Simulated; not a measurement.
Data:

NiO:
```yaml
crystal:
  lattice:
    - [1.47384, 0.85092, 4.79310]
    - [-1.47384, 0.85092, 4.79310]
    - [0.00000, -1.70184, 4.79310]
  atoms:
    - { symbol: O, position: [0.25000, 0.25000, 0.25000] }
    - { symbol: Ni, position: [0.00000, 0.00000, 0.00000], spin: 1.5 }
    - { symbol: O, position: [0.75000, 0.75000, 0.75000] }
    - { symbol: Ni, position: [0.50000, 0.50000, 0.50000], spin: -1.5 }
```

This is the r²SCAN-relaxed structure. Tensor components refer to the Cartesian frame of this cell.

All from DFT-r²SCAN with PAW potentials, unless another level is named. Predict the electron effective mass.

0.97, 1.1, 1.2 mₑ (principal values).

Give the weight of the conduction-edge state by species (Voronoi cells).

Ni 87 %, O 13 %.

And the conduction-band minimum?

off the standard path, at k = (0.266, 0.266, 0.479).

Space group R-3m (nearly rock salt). The cell lies within 0.08 Å of space group Fm-3m (rock salt), so the lower symmetry may be a remainder of the relaxation or due to the spin order. The r²SCAN relaxation kept the symmetry of its start, as lowered by the spin order. Magnetic state: antiferromagnetic, chosen from 3 collinear starts compared on coarse meshes (ties went to the first, and starts can fall back to one state), not a proven ground state. Textbook magnetic order: antiferromagnetic. Other orbital occupations within this spin state were not tried. No Hubbard U is applied.

Potentials: the later of the program's two PAW sets.

Edges and masses are those of Kohn–Sham bands, whose gap is no quasiparticle gap.
